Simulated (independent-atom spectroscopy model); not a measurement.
## X-ray reflectivity of La₂O₃ / CoSi₂ / Si₃N₄ / Si

Simulated: specular X-ray reflectivity by Parratt recursion with Névot-Croce roughness and Henke factors; no beam divergence or background; θ is the grazing angle of incidence, not 2θ. Photon energy 8047.8 eV; layers from the top.

```
layer  density (g/cm³)  thickness (nm)  roughness of its top (nm)
La₂O₃             5.72            10.3                       0.65
CoSi₂             4.65              14                       0.79
Si₃N₄             2.93            30.9                       0.81
   Si             2.33       substrate                       0.18
```

(θ (°), log₁₀ R): (0.070, -0.03), (0.090, -0.04), (0.110, -0.05), (0.130, -0.06), (0.150, -0.07), (0.170, -0.08), (0.190, -0.09), (0.210, -0.11), (0.230, -0.13), (0.250, -0.16), (0.270, -0.21), (0.290, -0.28), (0.310, -0.43), (0.330, -0.66), (0.350, -0.93), (0.370, -1.04), (0.390, -1.00), (0.410, -1.14), (0.430, -1.34), (0.450, -1.51), (0.470, -1.84), (0.490, -2.06), (0.510, -1.91), (0.530, -1.93), (0.550, -2.08), (0.570, -2.14), (0.590, -2.25), (0.610, -2.59), (0.630, -2.71), (0.650, -2.47), (0.670, -2.43), (0.690, -2.50), (0.710, -2.46), (0.730, -2.48), (0.750, -2.68), (0.770, -3.00), (0.790, -3.01), (0.810, -2.97), (0.830, -3.08), (0.850, -3.09), (0.870, -2.97), (0.890, -3.02), (0.910, -3.31), (0.930, -3.59), (0.950, -3.53), (0.970, -3.61), (0.990, -3.76), (1.010, -3.52), (1.030, -3.35), (1.050, -3.43), (1.070, -3.67), (1.090, -3.71), (1.110, -3.68), (1.130, -3.88), (1.150, -4.11), (1.170, -3.86), (1.190, -3.72), (1.210, -3.85), (1.230, -4.05), (1.250, -4.01)

The reflectivity stays below one half from 0.31° on. Away from its ends the grid shows 11 minima deeper than 0.02 in log₁₀ R, and log₁₀ R is -4.0 at 1.25°. Above the critical angle this step would barely resolve the fastest fringes.
